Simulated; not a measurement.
Consider the following.

MnO:
```xyz
8
Lattice="3.1581 0.0000 0.0000 0.0000 4.2910 0.0000 0.0000 0.0000 6.1127" Properties=species:S:1:pos:R:3 pbc="T T T"
Mn     0.0000     2.1455     3.9546
Mn     1.5791     0.0000     2.1581
Mn     0.0000     2.1455     0.8983
Mn     1.5791     0.0000     5.2144
O      1.5791     2.1455     5.4271
O      0.0000     0.0000     0.6856
O      0.0000     0.0000     3.7420
O      1.5791     2.1455     2.3707
```
The run started spin-polarised and ended antiferromagnetic, with the first two Mn atoms opposite in spin to the other two.

This is the PBEsol-relaxed structure.

Q: All from PBEsol in a plane-wave PAW code, unless another level is named. Give the smallest direct gap on the standard path.

A: 0.78 eV.

Q: Predict the band gap.

A: 0.29 eV (indirect).

Q: Predict the conduction-band minimum.

A: at Γ.

Q: Predict the weight of the valence-edge state by species (Voronoi cells).

A: Mn 67 %, O 33 %.

Q: Next, the weight of the conduction-edge state by species (Voronoi cells)?

A: Mn 51 %, O 49 %.

Space group Pmmn. The workflow started from a Materials Project entry (that database holds measured and hypothetical structures alike); the Crystallography Open Database copy checked does not list it. It is not the phase usual at ambient conditions (space group No. 225). Symmetry was held in the PBEsol relaxation, as lowered by the spin order; of distortions, only those at the zone centre were tested, and one mode there is weakly imaginary. Magnetic state: antiferromagnetic, chosen from 5 collinear starts compared on coarse meshes (ties went to the first, and starts can fall back to one state), not a proven ground state. No Hubbard U is applied. Point labels and valley counts follow the cell and symmetry of the run, lower than the named group.

Potentials: the later of the program's two PAW sets.
